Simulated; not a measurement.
## Fe$_{3}$SiTe$_{2}$ as a free-standing sheet: computed properties

Fe3SiTe2:
```
CELL_PARAMETERS angstrom
      3.96815     0.00000     0.00000
     -1.98408     3.43652     0.00000
      0.00000     0.00000    37.00000
ATOMIC_POSITIONS crystal
  Fe 0.00000 0.00000 0.53280
  Fe 0.00000 0.00000 0.46720
  Fe 0.33333 0.66667 0.50000
  Si 0.66667 0.33333 0.50000
  Te 0.33333 0.66667 0.56959
  Te 0.33333 0.66667 0.43041
```
The run is spin-polarised; directions of the spins, atom by atom: ↑ ↑ ↑ 0 0 0.
The layer is periodic in x and y and isolated along z.

Method: PBE in a plane-wave PAW code. Lattice and atoms are relaxed at this level; other levels are named.

**Structure**

```yaml
In-plane lattice: a = 3.968 Å
distance_between_the_outermost_nuclei: 5.15 Å
```

**Electronic structure**

```yaml
electronic_character: metallic
work_function: 4.00 eV
```

**Magnetism**

```yaml
magnetic_order: ferromagnetic
net_moment: 0.99 μB per atom
```

Space group P-6m2 (Fe3GeTe2-type). The layer was typed in or built on a layer type; whether it exists free-standing was not checked. Symmetry was held in the PBE relaxation; whether a distortion lowers the energy is not shown. Magnetic state: ferromagnetic, chosen from 2 collinear starts compared on coarse meshes (ties went to the first, and starts can fall back to one state), not a proven ground state. No Hubbard U is applied. Scalar-relativistic: spin–orbit coupling is off unless named, which matters more the heavier the elements.

Potentials: the later of the program's two PAW sets.
